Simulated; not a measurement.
According to DFT-PBE+D3(BJ) with PAW potentials, BN in the hexagonal phase (P6_3/mmc; B on 2b, N on 2d) relaxes to a = 2.505 Å, c = 6.665 Å. B has 3 nearest neighbours from 1.45 Å (trigonal planar); N has 3 nearest neighbours from 1.45 Å (trigonal planar). Against the elements it lies at -1.24 eV/atom, with no fitted shifts.

The Kohn–Sham gap is 3.63 eV (smallest direct gap 3.65 eV).

The bulk modulus is 270 kbar.

The workflow started from a Materials Project entry (that database holds measured and hypothetical structures alike). Its sites differ from those of the usual phase in this space group: another stacking or structure type. Symmetry was held in the PBE+D3(BJ) relaxation; its stability against distortions is not shown here. The references are the lowest solids computed at this level, not always the standard phases (solids in place of the gases).

Potentials: the earlier of the program's two PAW sets.
